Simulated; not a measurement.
CdO:
```cif
data_CdO
_chemical_formula_sum 'Cd1 O1'
_space_group_name_H-M_alt 'P 1'
_space_group_IT_number 1
_cell_length_a 3.32754
_cell_length_b 3.32754
_cell_length_c 3.32754
_cell_angle_alpha 60.000
_cell_angle_beta 60.000
_cell_angle_gamma 60.000
loop_
_space_group_symop_operation_xyz
  'x, y, z'
loop_
_atom_site_label
_atom_site_type_symbol
_atom_site_fract_x
_atom_site_fract_y
_atom_site_fract_z
_atom_site_occupancy
Cd1 Cd 0.50000 0.50000 0.50000 1
O1 O 0.00000 0.00000 0.00000 1
```

This is the r²SCAN-relaxed structure.

Problem. All from the unnamed program at the r²SCAN level (PAW), unless another level is named. Estimate the smallest direct gap on the standard path.

Solution. 1.45 eV.

Problem. What about the electron effective mass?

Solution. 0.14 mₑ (isotropic).

Problem. Predict the weight of the valence-edge state by species (Voronoi cells).

Solution. O 81 %, Cd 19 %.

Problem. Next, the valence-band maximum?

Solution. at L.

Space group Fm-3m (rock salt). Symmetry was held in the r²SCAN relaxation. Spin–orbit coupling is left out wherever it is not named.

Potentials: the later of the program's two PAW sets.
